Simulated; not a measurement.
A run. Input:

Input:
```yaml
crystal:
  lattice:
    - [0.0, 3.0618899063, 3.0618899063]
    - [3.0618899063, 0.0, 3.0618899063]
    - [3.0618899063, 3.0618899063, 0.0]
  atoms:
    - { symbol: Cd, position: [0.0, 0.0, 0.0] }
    - { symbol: Te, position: [0.5, 0.5, 0.5] }
kpoints:
  mp_grid: { grid: [12, 12, 12] }
  band_path:
    path:
      - [[0.0, 0.0, 0.0], [0.5, 0.0, 0.5], [0.625, 0.25, 0.625]]  # Γ-X-U
      - [[0.375, 0.375, 0.75], [0.0, 0.0, 0.0], [0.5, 0.5, 0.5], [0.5, 0.25, 0.75], [0.5, 0.0, 0.5]]  # K-Γ-L-W-X
    npoints: 18
basis: { xc_grid: 2 }
hamiltonian:
  xc: pbe
  pseudopotentials: { paw: { folder: ./paw }, kind: paw }
scf:
  n_extra_bands: 8
  convergence: { dr2_threshold: 0.0000000001 }
  occupations: { method: gaussian, width: 0.05 }
checkpoint: { write: metal.run }
output:
  forces: true
  stress: true
  eigenvalues: true
  cutoff_correction: 700 eV
  dos:
    e_range: [-15.0, 12.0]
    de: 0.05
    nscf_kmesh: { grid: [18, 18, 18] }
    projected: { site_lists: { cell: [Cd, Te] } }
```

Output (shortened):

```
Pseudopotential: Cd, paw, valence charge 20
Pseudopotential: Te, paw, valence charge 16
Functional definition: PBE
Crystal: 2 atoms, lattice volume = 57.411 Å³
Basis set: ecut = 420 eV, 1139 PW (Γ), exchange–correlation on 60×60×60 points (8 copies of the dense FFT grid, shifted against one another)
Bands: 26, of which v1, the nominal top of the filled ones, is band 18 counted from 1 (17 counted from 0)
Symmetry: 48 space group operations
Space group: Fm-3m (ITA 225), of the structure as read, at distance tolerance 3.9e-5 Å
k-points: 72 of 1728
SCF iter   1: F=—  HF=-15235.184202 eV  |F-HF|=—  |Δ(HF+E_count)|=         —  Δρ=2.20e-2  dr2=1.80e-1  ethr=3.10e-3  ⟨swp⟩=6.9  Hψ=9711  notcnv=0  defer=30
preconditioner: auto → Kerker (q_TF=auto, 2.524 Å⁻¹)
SCF iter   2: F=—  HF=-15235.144133 eV  |F-HF|=—  |Δ(HF+E_count)|=   4.01e-2  Δρ=1.03e-2  dr2=4.00e-2  ethr=5.01e-4  ⟨swp⟩=2.2  Hψ=3443  notcnv=0  defer=194
SCF iter   3: F=—  HF=-15235.147186 eV  |F-HF|=—  |Δ(HF+E_count)|=   3.05e-3  Δρ=4.21e-3  dr2=8.29e-3  ethr=1.11e-4  ⟨swp⟩=2.1  Hψ=2177  notcnv=0  defer=194
SCF iter   4: F=—  HF=-15235.147884 eV  |F-HF|=—  |Δ(HF+E_count)|=   6.98e-4  Δρ=6.80e-4  dr2=4.70e-4  ethr=2.30e-5  ⟨swp⟩=2.3  Hψ=2767  notcnv=0  defer=194
SCF iter   5: F=—  HF=-15235.147905 eV  |F-HF|=—  |Δ(HF+E_count)|=   2.03e-5  Δρ=1.45e-4  dr2=8.83e-6  ethr=1.31e-6  ⟨swp⟩=2.0  Hψ=2279  notcnv=0  defer=194
SCF iter   6: F=—  HF=-15235.147898 eV  |F-HF|=—  |Δ(HF+E_count)|=   7.08e-6  Δρ=2.30e-5  dr2=2.29e-7  ethr=2.45e-8  ⟨swp⟩=2.0  Hψ=2994  notcnv=0  defer=194
SCF iter   7: F=—  HF=-15235.147899 eV  |F-HF|=—  |Δ(HF+E_count)|=   1.12e-6  Δρ=5.70e-6  dr2=1.53e-8  ethr=6.37e-10  ⟨swp⟩=2.0  Hψ=2404  notcnv=0  defer=194
SCF iter   8: F=—  HF=-15235.147899 eV  |F-HF|=—  |Δ(HF+E_count)|=   2.25e-8  Δρ=1.35e-6  dr2=1.26e-9  ethr=4.25e-11  ⟨swp⟩=2.0  Hψ=2745  notcnv=0  defer=194
SCF iter  10: F=-15235.147899 eV  HF=-15235.147899 eV  |F-HF|=2.18e-11  |Δ(HF+E_count)|=  1.26e-10  Δρ=1.36e-7  dr2=1.58e-11  ethr=1.00e-12  ⟨swp⟩=11.4  Hψ=9374  notcnv=0
SCF 1 converged in 10 iterations: F = -15235.147899 eV  dr2 = 1.58e-11
NSCF: frozen V_eff on 110 k-points
NSCF: frozen V_eff on 195 k-points
SCF converged after 10 iterations
Free energy (F): -15235.147899 eV
Harris-Foulkes:  -15235.147899 eV  (|F-HF|=2.18e-11)
Internal energy: -15235.146664 eV  (E = F + TS)
E sigma→0 (E₀):  -15235.147281 eV
Entropy (-TS):   -0.001235 eV (-0.617 meV/atom)
Estimated correction to a cutoff of 700 eV: -0.002190 eV
Fermi energy:    9.865929 eV
--- Per-component energies (eV) ---
  E_band       = -707.231743
  E_kinetic    = 612.179309
  E_local      = -5001.680273  (includes V_loc(G=0)·N_el)
  E_nonlocal   = 186.203693
  E_hartree    = 2374.179409
  E_xc         = -278.540227
  E_vxc        = -297.404581  (∫ρ·V_xc dr)
  E_paw        = -8771.347263  (= ΣΔE_a)
  E_vpaw       = -954.889289  (= ΣTr[D̂ρ^β])
  E_aug_tail   = 0.000440  (compensation charges beyond the density's cutoff)
  E_ewald      = -4356.141751
  E_smearing   = -0.001235  (= −TS)
  E_closure    = 0.000000  (closes the sum)
  Σ components = -15235.147899   (vs F -15235.147899, Δ=0.00e0)
  [band-id]    e_kinetic+e_local+e_nonlocal+2·e_hartree+e_vxc+e_vpaw+e_augmentation_tail = -707.231884   (vs E_band -707.231743, Δ=-1.41e-4)
--- Forces (eV/Å), atoms counted from 1 ---
  atom   1  Cd     0.00000000     0.00000000     0.00000000
  atom   2  Te     0.00000000     0.00000000     0.00000000
  max |Σ_I F_I| component: 0.0 eV/Å
--- Stress (GPa, compression-positive) ---
       -0.000113       0.000000       0.000000
        0.000000      -0.000113       0.000000
        0.000000       0.000000      -0.000113
  P = ⅓ Tr σ = -0.0001 GPa (-0.001 kbar)
--- Band table (eV; the first three rows and the last of 72) ---
  k-point 0: bands = ["-92.4058", "-53.4625", "-53.4625", "-53.4625", "-26.2794", "-26.2794", "-26.2751", "-26.2751", "-26.2751", "-1.6319", "1.6384", "1.6384", "1.6771", "1.6771", "1.6771", "9.4463", "9.4463", "9.4463", "10.1976", "17.0633", "17.0633", …
  k-point 1: bands = ["-92.4058", "-53.4625", "-53.4625", "-53.4625", "-26.2794", "-26.2794", "-26.2751", "-26.2751", "-26.2751", "-1.5776", "1.6299", "1.6299", "1.6750", "1.6812", "1.6812", "8.5899", "9.4677", "9.4677", "11.0054", "16.3928", "16.8236", …
  k-point 2: bands = ["-92.4058", "-53.4626", "-53.4625", "-53.4625", "-26.2793", "-26.2793", "-26.2750", "-26.2749", "-26.2749", "-1.4210", "1.6041", "1.6041", "1.6684", "1.6949", "1.6949", "7.4790", "9.5300", "9.5300", "11.9289", "15.6245", "16.0083", …
  k-point 71: bands = ["-92.4058", "-53.4626", "-53.4626", "-53.4626", "-26.2796", "-26.2788", "-26.2745", "-26.2745", "-26.2733", "-0.6860", "1.5730", "1.6874", "1.6874", "1.7950", "2.2826", "6.5604", "6.7547", "6.7547", "12.2213", "14.6331", "16.5632", …
```

Cost: very roughly 17 core-seconds on shared cores.

This is a known high-pressure phase of the composition, computed here at zero pressure and temperature. The PBE relaxation kept the symmetry of its start; its stability against distortions is not shown here. Spin–orbit coupling is left out wherever it is not named.

Potentials: the earlier of the program's two PAW sets.

The program is a plane-wave DFT code.
